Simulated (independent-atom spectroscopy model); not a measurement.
**X-ray reflectivity of SiC / Al₂O₃**

Calculated: specular X-ray reflectivity by Parratt recursion with Névot-Croce roughness and Henke factors; no beam divergence or background; θ is the grazing angle of incidence, not 2θ. Photon energy 10000 eV; layers from the top.

```
layer  density (g/cm³)  thickness (nm)  roughness of its top (nm)
  SiC             2.94            18.6                       0.49
Al₂O₃             3.95       substrate                       0.79
```

(θ (°), log₁₀ R): (0.090, 0.00), (0.130, -0.01), (0.170, -0.01), (0.210, -0.05), (0.250, -0.92), (0.290, -1.29), (0.330, -2.13), (0.370, -2.36), (0.410, -2.17), (0.450, -2.36), (0.490, -2.87), (0.530, -3.18), (0.570, -2.96), (0.610, -2.98), (0.650, -3.29), (0.690, -3.71), (0.730, -3.65), (0.770, -3.54), (0.810, -3.66), (0.850, -3.99), (0.890, -4.21), (0.930, -4.10), (0.970, -4.07), (1.010, -4.25), (1.050, -4.54), (1.090, -4.62), (1.130, -4.53), (1.170, -4.57), (1.210, -4.77), (1.250, -4.99), (1.290, -5.00), (1.330, -4.97), (1.370, -5.06), (1.410, -5.25), (1.450, -5.39), (1.490, -5.40), (1.530, -5.42), (1.570, -5.53), (1.610, -5.69), (1.650, -5.79)

The reflectivity stays below one half from 0.25° on. Away from its ends the grid shows 6 minima deeper than 0.02 in log₁₀ R, and log₁₀ R is -5.8 at 1.65°.
